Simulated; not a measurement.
## Sb₂Mo₂I: settings compared

The command:

```bash
dft run input.yaml --threads 1 --pin off --max-ram 2560MiB --backend cpu --events-out ev --progress --plain --runs-dir out
```

Input:

```yaml
crystal:
  lattice:
    - [0.0, 4.212221, 0.0]
    - [4.212221, 0.0, 0.0]
    - [2.10611, 2.10611, -7.67148]
  atoms:
    - { symbol: I, position: [0.0, 0.0, 0.0] }
    - { symbol: Mo, position: [0.75, 0.25, 0.5] }
    - { symbol: Mo, position: [0.25, 0.75, 0.5] }
    - { symbol: Sb, position: [0.37, 0.37, 0.26] }
    - { symbol: Sb, position: [0.63, 0.63, 0.74] }
  symmetry: { tolerance: 0.0003 }
kpoints:
  mp_grid: { grid: [5, 5, 5], shift: [0, 0, 0] }
magnetization:
  spin_polarized: false
scf:
  occupations: { method: fermi_dirac, width: 0.0264 }
hamiltonian:
  pseudopotentials: { kind: paw }
  xc: pbe
basis:
  ecutwfc: 420
output:
  forces: true
  stress: true
  eigenvalues: true
```

Origin of the cell: a known structure type with other elements, at an estimated volume, so it need not be a known compound.

Output of this run (shortened):

```
Pseudopotentials: kind: paw
Pseudopotential: I, paw, valence charge 17, recommended cutoff 420 eV (normal), I.paw
Pseudopotential: Mo, paw, valence charge 14, recommended cutoff 420 eV (normal), Mo.paw
Pseudopotential: Sb, paw, valence charge 15, recommended cutoff 420 eV (normal), Sb.paw
Functional definition: PBE
  exchange = pbe_x(kappa = kappa, mu = beta*pi^2/3)
  correlation = pbe_c(beta = beta)
Crystal: 5 atoms, lattice volume = 136.114 Å³
Basis set: ecut = 420 eV, 2597 PW (Γ), exchange–correlation on 60×60×120 points (8 copies of the dense FFT grid, shifted against one another)
Bands: 45, of which v1, the nominal top of the filled ones, is band 38 counted from 1 (37 counted from 0)
Symmetry: 16 space group operations
Space group: I4/mmm (ITA 139), of the structure as read, at distance tolerance 1.5e-3 Å
[… 7 lines left out …]
Initial density: superposition of atomic densities (neutral atoms: chi_scale 0, normalization atom), corrected by the library's trained network
Functional: x = pbe(κ = 0.804, μ = 0.219515), c = pbe(β = 0.066725)
SCF iter   1: F=—  HF=-30391.049660 eV  Δρ=5.88e-3  dr2=5.77e-2  defer=1
SCF iter   2: F=—  HF=-30391.045751 eV  Δρ=3.25e-3  dr2=1.53e-2  defer=20
SCF iter   3: F=—  HF=-30391.044770 eV  Δρ=4.94e-4  dr2=4.79e-4  defer=23
SCF iter   4: F=—  HF=-30391.044832 eV  Δρ=1.62e-4  dr2=6.57e-5  defer=23
SCF iter   5: F=—  HF=-30391.044844 eV  Δρ=4.91e-5  dr2=1.37e-5  defer=23
SCF iter   6: F=—  HF=-30391.044844 eV  Δρ=1.78e-5  dr2=2.71e-6  defer=23
SCF iter   7: F=—  HF=-30391.044844 eV  Δρ=6.10e-6  dr2=1.82e-7  defer=23
SCF iter   8: F=-30391.044844 eV  HF=-30391.044844 eV  Δρ=2.38e-6  dr2=1.27e-8
SCF 1 converged in 8 iterations: F = -30391.044844 eV  dr2 = 1.27e-8
SCF converged after 8 iterations
Free energy (F): -30391.044844 eV
Harris-Foulkes:  -30391.044844 eV  (|F-HF|=4.03e-9)
Internal energy: -30391.032208 eV  (E = F + TS)
E sigma→0 (E₀):  -30391.038526 eV
Entropy (-TS):   -0.012636 eV (-2.527 meV/atom)
Fermi energy:    10.475262 eV
--- Per-component energies (eV) ---
  E_band       = -992.889959
  E_kinetic    = 1477.703740
  E_local      = -7585.852318  (includes V_loc(G=0)·N_el)
  E_nonlocal   = 922.804702
  E_hartree    = 3329.673297
  E_xc         = -766.789341
  E_vxc        = -772.226915  (∫ρ·V_xc dr)
  E_paw        = -20370.480156  (= ΣΔE_a)
  E_vpaw       = -1694.668041  (= ΣTr[D̂ρ^β])
  E_aug_tail   = 0.000074  (compensation charges beyond the density's cutoff)
  E_ewald      = -7398.092206
  E_smearing   = -0.012636  (= −TS)
  Σ components = -30391.044844   (vs F -30391.044844, Δ=0.00e0)
--- Forces (eV/Å), atoms counted from 1 ---
  atom   1  I     -0.000000     0.000000     0.000000
  atom   2  Mo     0.000000    -0.000000    -0.000000
  atom   3  Mo    -0.000000     0.000000     0.000000
  atom   4  Sb    -0.000000    -0.000000    -0.328427
  atom   5  Sb     0.000000     0.000000     0.328427
  max |Σ_I F_I| component: 0.00e0 eV/Å
--- Stress (GPa, compression-positive) ---
       -7.410469       0.000000       0.000000
        0.000000      -7.410469       0.000000
        0.000000       0.000000       3.812639
  P = ⅓ Tr σ = -3.6694 GPa (-36.694 kbar)
```

The same input was run again with these changes:

1. `accuracy` default → high; `hamiltonian.hubbard` default → { sites: [{ species: Mo, l: d, u_eff: 2.0 }], double_counting: fll }
2. `hamiltonian.xc` pbe → r2scan
3. `scf.occupations.method` fermi_dirac → gaussian; `scf.occupations.width` 0.0264 → 0.005
4. `scf.occupations` { method: fermi_dirac, width: 0.0264 } → { method: fixed }; `scf.max_iter` default → 100

| run | end | SCF iterations | P (GPa) | max force component (eV/Å) | moment (μB) | ΔE(σ→0) (meV/atom) |
| --- | --- | --- | --- | --- | --- | --- |
| base | converged | 8 | -3.67 | 0.328 | – | 0 |
| 1 | converged | 15 | -3.73 | 0.360 | – | – |
| 2 | converged | 9 | -4.52 | 0.735 | – | – |
| 3 | converged | 8 | -3.68 | 0.364 | – | 0.30 |
| 4 | input refused | 0 | – | – | – | – |

Energies are compared only where functional, datasets, charge and starting cell are the same.

Caveats of the base run: no moments, though an odd count or open d shells may carry them; no spin-orbit coupling, though heavy elements are present; the k mesh is coarse if the cell is a metal.

Run 2: the cutoff lies below the datasets' advice.

The base run ran for 6.2 s on 1 thread of Arm Neoverse V2, with other jobs on the host, peak memory 0.42 GiB, from the program's own first density.
